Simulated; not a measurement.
Input file for the unnamed code:

Unnamed-code input:
```yaml
crystal:
  lattice:
    - [5.9620286403, 0.0, 0.0]
    - [0.0, 5.9620286403, 0.0]
    - [0.0, 0.0, 2.9752587457]
  atoms:
    - { symbol: Ru, position: [0.0, 0.0, 0.0] }
    - { symbol: Ru, position: [0.5, 0.5, 0.5] }
    - { symbol: Si, position: [0.2796069285, 0.2796069285, 0.0] }
    - { symbol: Si, position: [0.7203930715, 0.7203930715, 0.0] }
    - { symbol: Si, position: [0.2203930715, 0.7796069285, 0.5] }
    - { symbol: Si, position: [0.7796069285, 0.2203930715, 0.5] }
kpoints:
  mp_grid: { grid: [5, 5, 9] }
basis: { xc_grid: 2 }
hamiltonian:
  xc: pbe
  pseudopotentials: { kind: paw }
scf:
  occupations: { method: gaussian, width: 0.01 }
relax:
  f_tol: 0.01
  max_steps: 60
  cell: { stress_tol: 0.015 }
output: { eigenvalues: true }
```

Output (shortened):

```
Relaxation: its limit of steps is 60 (relax.max_steps)
Pseudopotentials: kind: paw
Pseudopotential: Ru, paw, valence charge 16
Pseudopotential: Si, paw, valence charge 4
Functional definition: PBE
Crystal: 6 atoms, lattice volume = 105.758 Å³
Basis set: ecut = 420 eV, 2017 PW (Γ), exchange–correlation on 80×80×40 points (8 copies of the dense FFT grid, shifted against one another)
Bands: 30, of which v1, the nominal top of the filled ones, is band 24 counted from 1 (23 counted from 0)
Symmetry: 16 space group operations
Space group: P42/mnm (ITA 136), of the structure as read, at distance tolerance 4.7e-5 Å
k-points: 30 of 225
Initial wavefunctions: pseudopotential atomic-orbital guess
Eigensolver: davidson
Functional: x = pbe(κ = 0.804, μ = 0.2195149727645171), c = pbe(β = 0.06672455060314922)
all-band conjugate gradients solve this SCF's bands
SCF 1 converged in 7 iterations: F = -14301.718374 eV  dr2 = 5.81e-9
relax step   1: F+E_penalty+E_count = -14301.71837450 eV  Δ(F+E_penalty+E_count) = +0.000e0 eV  max|allowed force component| = 8.241e-4 eV/Å  Δτ_max = 0.0000 Å  P = -0.007 GPa  Ω = 105.758 Å³  (7 SCF iters, dr2 threshold 1.00e-7 eV, accepted)
density extrapolation: transplant  |δρ|_rms = 5.332e-2 e/Å³  SAD shift = 3.262e-4 e/Å³
Crystal: 6 atoms, lattice volume = 105.740 Å³
Initial density: handed on by an earlier stage of this run
Initial wavefunctions: those handed on with the density
SCF 2 converged in 6 iterations: F = -14301.718377 eV  dr2 = 2.04e-11
relax step   2: F+E_penalty+E_count = -14301.71837698 eV  Δ(F+E_penalty+E_count) = -2.483e-6 eV  max|allowed force component| = 7.476e-4 eV/Å  Δτ_max = 0.0003 Å  P = +0.010 GPa  Ω = 105.740 Å³  energy of the carried Pulay correction = +3.565e-6 eV  (6 SCF …
density extrapolation: transplant  |δρ|_rms = 5.333e-2 e/Å³  SAD shift = 1.804e-4 e/Å³
Crystal: 6 atoms, lattice volume = 105.750 Å³
SCF 3 converged in 6 iterations: F = -14301.718378 eV  dr2 = 4.60e-12
relax step   3: F+E_penalty+E_count = -14301.71837828 eV  Δ(F+E_penalty+E_count) = -3.785e-6 eV  max|allowed force component| = 3.850e-5 eV/Å  Δτ_max = 0.0001 Å  P = +0.000 GPa  Ω = 105.750 Å³  energy of the carried Pulay correction = +1.557e-6 eV  (6 SCF iters, accepted)
Crystal: 6 atoms, lattice volume = 105.750 Å³
Initial wavefunctions: pseudopotential atomic-orbital guess (no wavefunctions were taken with the density)
SCF 4 converged in 10 iterations: F = -14301.718377 eV  dr2 = 2.21e-17
relax step   4: F+E_penalty+E_count = -14301.71837746 eV  Δ(F+E_penalty+E_count) = +8.225e-7 eV  max|allowed force component| = 3.866e-5 eV/Å  Δτ_max = 0.0000 Å  P = +0.000 GPa  Ω = 105.750 Å³  stress off target by 1.26e-4 GPa  SCF on the basis re-selected at …
SCF converged after 10 iterations
Stability not checked: this state was not tested for a lower state beside it, because too few of the mixer's solves of this state at the end of the SCF gave a …
Free energy (F): -14301.718377 eV
Harris-Foulkes:  -14301.718377 eV  (|F-HF|=0.00e0)
Internal energy: -14301.718377 eV  (E = F + TS)
E sigma→0 (E₀):  -14301.718377 eV
Fermi energy:    11.219513 eV
--- Per-component energies (eV) ---
  E_band       = -414.410703
  E_kinetic    = 1190.838159
  E_local      = -5053.194850  (includes V_loc(G=0)·N_el)
  E_nonlocal   = 786.937144
  E_hartree    = 1889.999770
  E_xc         = -603.522849
  E_vxc        = -667.504332  (∫ρ·V_xc dr)
  E_paw        = -8970.734646  (= ΣΔE_a)
  E_vpaw       = -451.486069  (= ΣTr[D̂ρ^β])
  E_aug_tail   = -0.000298  (compensation charges beyond the density's cutoff)
  E_ewald      = -3542.040809
  E_smearing   =  0.000000  (= −TS)
  E_closure    = 0.000000  (closes the sum)
  Σ components = -14301.718377   (vs F -14301.718377, Δ=0.00e0)
--- Forces (eV/Å), atoms counted from 1 ---
  atom   1  Ru     0.00000000     0.00000000     0.00000000
  atom   2  Ru     0.00000000     0.00000000     0.00000000
  atom   3  Si    -0.00003866    -0.00003866     0.00000000
  atom   4  Si     0.00003866     0.00003866     0.00000000
  atom   5  Si     0.00003866    -0.00003866     0.00000000
  atom   6  Si    -0.00003866     0.00003866     0.00000000
  max |Σ_I F_I| component: 3.47e-18 eV/Å
--- Stress (GPa, compression-positive) ---
       -0.000029       0.000000       0.000000
        0.000000      -0.000029       0.000000
        0.000000       0.000000       0.000126
  P = ⅓ Tr σ = 0.0000 GPa (0.000 kbar)
  The stress holds the Pulay correction. Without it, at fixed plane waves, as pw.x and ABINIT print it: P = -0.0414 GPa
  The stress includes an estimate of the error left by incomplete SCF convergence (largest component  0.0000 GPa; it does not cover the PAW one-centre terms).
--- Band table (eV; the first three rows and the last of 30) ---
  k-point 0: bands = ["-61.7647", "-61.7642", "-31.9121", "-31.9121", "-31.7948", "-31.7948", "-31.6574", "-31.6573", "-0.1477", "2.9654", "2.9654", "3.0467", "5.0085", "5.2142", "6.2682", "7.7722", "7.8598", "8.3705", "8.4706", "8.4706", "8.6484", "8.6484", …
  k-point 1: bands = ["-61.7628", "-61.7623", "-31.9091", "-31.9091", "-31.7924", "-31.7924", "-31.6829", "-31.6828", "0.0666", "3.0650", "3.0650", "3.2388", "5.2551", "5.3822", "6.4643", "7.7663", "7.7663", "7.7796", "7.9273", "8.4297", "9.1386", "9.1386", …
  k-point 2: bands = ["-61.7578", "-61.7574", "-31.9015", "-31.9015", "-31.7864", "-31.7864", "-31.7469", "-31.7468", "0.6946", "3.3254", "3.3254", "3.7645", "5.8742", "5.9592", "6.8961", "7.0398", "7.0398", "7.5729", "8.1392", "8.5657", "9.0652", "9.0652", …
  k-point 29: bands = ["-61.7485", "-61.7485", "-31.8872", "-31.8872", "-31.8658", "-31.8658", "-31.7752", "-31.7752", "3.4104", "3.5828", "4.0497", "4.3430", "5.8002", "5.9800", "6.1350", "6.5000", "7.5142", "7.9516", "8.3471", "8.4388", "8.6484", "9.1132", …
  band table: 30 of 30 bands, residual norms ≤ 1.0e-3 eV
--- Relaxed structure (3 steps of the walk, 2 accepted, 1 SCFs on fresh bases) ---
  F+E_penalty+E_count = -14301.71837746 eV   max|allowed force component| = 3.866e-5 eV/Å   (the final SCF, on the basis selected at the relaxed cell)
to start a new deck from the relaxed geometry:
  cell:  # Å, volume = 105.7502 Å³
    - [5.962286305809681, 0.0, 0.0]
    - [0.0, 5.962286305809681, 0.0]
    - [0.0, 0.0, 2.974783510444217]
  atoms:
    - { symbol: Ru, position: [0.0, 0.0, 0.0] }
    - { symbol: Ru, position: [0.5, 0.5, 0.5000000000000001] }
    - { symbol: Si, position: [0.2795928269345498, 0.2795928269345498, 0.0] }
    - { symbol: Si, position: [0.7204071730654504, 0.7204071730654504, 0.0] }
    - { symbol: Si, position: [0.22040717306545032, 0.7795928269345498, 0.5000000000000001] }
    - { symbol: Si, position: [0.7795928269345498, 0.22040717306545032, 0.5000000000000001] }
```

Cost: around 24 core-seconds (rough) on shared cores.

Space group P4_2/mnm. The start of the workflow was typed in or built on a structure type; neither database checked (COD, Materials Project) lists it. Whether it is the stable phase at ambient conditions was not checked. Symmetry was held in the PBE relaxation; whether a distortion lowers the energy is not shown. The run is not spin-polarised. Spin–orbit coupling is left out wherever it is not named.

Potentials: the later of the program's two PAW sets.

The unnamed code is a plane-wave DFT program.
